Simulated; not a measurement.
Consider the following.

SiC3:
```xyz
4
Lattice="2.8029 0.0000 0.0000 0.0000 2.8029 0.0000 0.0000 0.0000 4.1123" Properties=species:S:1:pos:R:3 pbc="T T T"
C      0.0000     0.0000     0.0000
C      0.0000     1.4014     3.2407
Si     1.4014     1.4014     2.0562
C      1.4014     0.0000     0.8716
```

This is the PBE-relaxed structure. Tensor components refer to the Cartesian frame of this cell.

Task: All from DFT-PBE with PAW potentials, unless another level is named. Predict the electron effective mass.

Result: 0.40, 0.44, 0.66 mₑ (principal values).

Task: What about the hole effective mass, band 2 of 2 at the edge?

Result: 0.21 along x, 0.54 along z (mₑ).

Task: What about the valence-band maximum?

Result: at Γ.

Space group P-4m2. The start of the workflow was typed in or built on a structure type; neither database checked (COD, Materials Project) lists it. Whether it is the stable phase at ambient conditions was not checked. Symmetry was held in the PBE relaxation; its stability against distortions is not shown here. Its formation energy is positive at this level, so the cell may be metastable or incomplete.

Potentials: the earlier of the program's two PAW sets.

Edges and masses are those of Kohn–Sham bands, whose gap is no quasiparticle gap.
